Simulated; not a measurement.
Nb3Al (A15, Cr3Si type)

Space group Pm-3n (No. 223); a = b = c = 5.1435 Å, α = β = γ = 90.00°

| atom | site | symmetry | x | y | z |
|---|---|---|---|---|---|
| Al | 2a | m-3. | 0.0000 | 0.0000 | 0.0000 |
| Nb | 6c | -4m.2 | 0.0000 | 0.5000 | 0.2500 |

This relaxed cell (volume V₀) is scaled evenly in all directions, its shape held. Symmetry pins the atoms to their sites.

Calculation: PBEsol (plane waves to 420 eV, PAW, scalar-relativistic). k mesh 9×9×9 (Γ-centred), Fermi-Dirac smearing 0.05 eV. E stands for the smeared free energy. Compression counts positive. Nb3Al is run without spin polarisation. Nb3Al was relaxed with its symmetry unable to fall. This structure of Nb3Al comes from the Materials Project and wasn't matched to a measured cell, so whether it has been observed is unchecked. ΔE is measured from the relaxed starting cell.

Problem. Estimate the ΔE (meV/atom) and P (GPa) for V/V₀ = 0.917, 0.933, 0.950, 0.967, 0.983, 1.017, 1.033, 1.100.

Solution. 
| V/V₀ | ΔE (meV/atom) | P (GPa) |
|---|---|---|
| 0.917 | 73 | 17.7 |
| 0.933 | 45 | 13.5 |
| 0.950 | 25 | 9.7 |
| 0.967 | 11 | 6.2 |
| 0.983 | 3 | 3.0 |
| 1.017 | 2 | -2.7 |
| 1.033 | 10 | -5.2 |
| 1.100 | 77 | -13.4 |

(A scan under strain: stresses follow from slopes of the energy per volume, elastic moduli from its curvatures.)
